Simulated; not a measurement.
Input file:

```yaml
crystal:
  lattice:
    - [1.6228026873, -2.2811803219, 0.0]
    - [1.6228026873, 2.2811803219, 0.0]
    - [0.0, 0.0, 4.6137718223]
  atoms:
    - { symbol: Ru, position: [0.0, 0.0, 0.0] }
    - { symbol: W, position: [0.5, 0.5, 0.5] }
basis:
  ecutwfc: 420
kpoints:
  mp_grid: { grid: [16, 16, 10] }
hamiltonian:
  xc: pbesol
scf:
  occupations: { method: gaussian, width: 0.1 }
output:
  forces: true
  stress: true
  eigenvalues: true
```

Run as
```bash
dft run input.yaml --threads 1 --pin off --max-ram 1331MiB --backend cpu --events-out ev --progress --plain --runs-dir out
```

All numbers below come from an electronic-structure code, DFT PBEsol, scalar-relativistic, plane waves, PAW.

From the run's log, abridged:

```
Pseudopotentials: kind: paw
Pseudopotential: Ru, paw, valence charge 16, recommended cutoff 420 eV (normal)
Pseudopotential: W, paw, valence charge 14, recommended cutoff 420 eV (normal)
Functional definition: PBEsol
Crystal: 2 atoms, lattice volume = 34.159 Å³
Basis set: ecut = 420 eV, 649 PW (Γ), exchange–correlation on 40×40×64 points (8 copies of the dense FFT grid, shifted against one another)
Bands: 19, of which v1, the nominal top of the filled ones, is band 15 counted from 1 (14 counted from 0)
Symmetry: 8 space group operations
Space group: Cmmm (ITA 65), of the structure as read, at distance tolerance 3.2e-5 Å
k-points: 438 of 2560
Initial density: superposition of atomic densities (neutral atoms: chi_scale 0, normalization atom), corrected by the library's trained network
Initial wavefunctions: pseudopotential atomic-orbital guess
Functional: x = pbesol(κ = 0.804, μ = 0.12345679), c = pbesol(β = 0.046)
SCF iter   1: F=—  HF=-16071.943071 eV  |F-HF|=—  |Δ(HF+E_count)|=         —  Δρ=1.15e-2  dr2=2.76e-2  ethr=1.77e-3  ⟨swp⟩=5.0  Hψ=32697  notcnv=0
SCF iter   2: F=—  HF=-16071.938705 eV  |F-HF|=—  |Δ(HF+E_count)|=   4.37e-3  Δρ=4.18e-3  dr2=5.57e-3  ethr=9.21e-5  ⟨swp⟩=1.7  Hψ=12167  notcnv=0
SCF iter   3: F=—  HF=-16071.937639 eV  |F-HF|=—  |Δ(HF+E_count)|=   1.07e-3  Δρ=7.51e-4  dr2=6.31e-5  ethr=1.86e-5  ⟨swp⟩=2.1  Hψ=11255  notcnv=0
SCF iter   4: F=—  HF=-16071.937641 eV  |F-HF|=—  |Δ(HF+E_count)|=   2.08e-6  Δρ=2.96e-4  dr2=1.04e-5  ethr=2.10e-7  ⟨swp⟩=2.0  Hψ=14592  notcnv=0
SCF iter   5: F=—  HF=-16071.937640 eV  |F-HF|=—  |Δ(HF+E_count)|=   1.19e-6  Δρ=5.60e-5  dr2=6.47e-7  ethr=3.47e-8  ⟨swp⟩=2.0  Hψ=13304  notcnv=0
SCF iter   6: F=-16071.937639 eV  HF=-16071.937639 eV  |F-HF|=5.70e-9  |Δ(HF+E_count)|=   1.14e-7  Δρ=1.05e-5  dr2=1.25e-8  ethr=3.33e-10  ⟨swp⟩=5.8  Hψ=37026  notcnv=0
SCF 1 converged in 6 iterations: F = -16071.937639 eV  dr2 = 1.25e-8
SCF converged after 6 iterations
Free energy (F): -16071.937639 eV
Harris-Foulkes:  -16071.937639 eV  (|F-HF|=5.70e-9)
Internal energy: -16071.922943 eV  (E = F + TS)
E sigma→0 (E₀):  -16071.930291 eV
Entropy (-TS):   -0.014696 eV (-7.348 meV/atom)
Fermi energy:    19.180321 eV
--- Per-component energies (eV) ---
  E_band       = -244.450644
  E_kinetic    = 952.658884
  E_local      = -2170.840857  (includes V_loc(G=0)·N_el)
  E_nonlocal   = 348.268403
  E_hartree    = 722.651421
  E_xc         = -449.832030
  E_vxc        = -470.931093  (∫ρ·V_xc dr)
  E_paw        = -11834.968146  (= ΣΔE_a)
  E_vpaw       = -348.909322  (= ΣTr[D̂ρ^β])
  E_aug_tail   = -0.000245  (compensation charges beyond the density's cutoff)
  E_ewald      = -3640.335462
  E_core_change = 0.475088  (= ΣΔE_core)
  E_smearing   = -0.014696  (= −TS)
--- Forces (eV/Å), atoms counted from 1 ---
  atom   1  Ru     0.00000000     0.00000000     0.00000000
  atom   2  W      0.00000000     0.00000000     0.00000000
--- Stress (GPa, compression-positive) ---
      -34.560144       0.000000       0.000000
        0.000000     -28.408287       0.000000
        0.000000       0.000000     -40.094533
  P = ⅓ Tr σ = -34.3543 GPa (-343.543 kbar)
--- Band table (eV; the first three rows and the last of 438) ---
  k-point 0: bands = ["-55.2180", "-53.4613", "-23.4721", "-23.3487", "-23.1435", "-19.4480", "-19.0285", "-18.8674", "10.9439", "13.9523", "15.7318", "17.3591", "17.3860", "17.4702", "19.1230", "19.1910", "19.7603", "21.0876", "21.6506"]
  k-point 1: bands = ["-55.2180", "-53.4614", "-23.4699", "-23.3485", "-23.1435", "-19.4516", "-19.0289", "-18.8674", "11.0354", "13.9707", "15.7623", "17.3733", "17.4258", "17.4346", "18.9707", "19.1871", "19.5727", "21.0607", "21.6343"]
  k-point 2: bands = ["-55.2178", "-53.4617", "-23.4640", "-23.3480", "-23.1435", "-19.4613", "-19.0300", "-18.8674", "11.2988", "14.0070", "15.8503", "17.3018", "17.3157", "17.6533", "18.5043", "19.1769", "19.2388", "20.9817", "21.5924"]
  k-point 437: bands = ["-55.1296", "-53.3940", "-23.5965", "-23.5389", "-23.3730", "-19.7417", "-19.4018", "-19.3355", "14.8201", "14.9914", "15.7159", "15.9800", "17.3524", "18.1251", "18.6430", "19.5169", "20.6930", "24.2613", "24.7271"]
```

The calculation finished and met its thresholds.

Spin–orbit coupling is left out, which can shift energies with elements as heavy as these.

Timing: the PBEsol single point behind this (2 atoms in its input) took 7.9 s (wall time) on one thread (processor not recorded). The program was a development build.
